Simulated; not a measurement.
Lattice vibrations of TaCu3 at Γ

Computed with an electronic-structure code, DFT PBE, scalar-relativistic, plane waves, PAW. Cutoff 420 eV, 12×12×4 k-points (Γ-centred), Gaussian smearing of 0.10 eV. No spin polarisation. Phonons by linear response, acoustic sum rule imposed.

Relaxed structure:
```
CELL_PARAMETERS angstrom
2.76180 0.00000 0.00000
0.00000 2.76180 0.00000
0.00000 0.00000 14.32414
ATOMIC_POSITIONS crystal
Ta 0.00000 0.50000 0.08066
Ta 0.50000 0.00000 0.91934
Cu 0.50000 0.00000 0.21931
Cu 0.00000 0.50000 0.33239
Cu 0.00000 0.50000 0.78069
Cu 0.50000 0.00000 0.66761
Cu 0.00000 0.50000 0.55612
Cu 0.50000 0.00000 0.44388
```

The cell was found from a proposed guess, not taken from experiment. In a metal, frequencies depend on the k mesh and the smearing, soft modes most. Spin–orbit coupling is left out, which matters for heavy elements.

Problem. Is this structure stable against zone-centre distortions?

Solution. Yes, at Γ: no optical mode is imaginary. Strains and other wave vectors aren't tested by this run.

Problem. List the optical modes at Γ (i marks imaginary ones).

Solution.
| frequency (cm⁻¹) | degeneracy |
| --- | --- |
| 62 | 2 |
| 65 | 2 |
| 81 | 1 |
| 108 | 1 |
| 109 | 2 |
| 135 | 2 |
| 161 | 1 |
| 161 | 2 |
| 166 | 1 |
| 183 | 2 |
| 198 | 2 |
| 202 | 1 |
| 219 | 1 |
| 232 | 1 |

Timing: the PBE phonon run behind this took 3.4 min of wall time on 3 threads of AMD EPYC 9R45 (Zen 5), with a peak memory of 4 GiB. The command was `dft run input.yaml --threads 3 --pin off --max-ram 7680MiB --backend cpu --events-out ev --progress --plain --runs-dir out`. The host was shared, and the program was a development build.
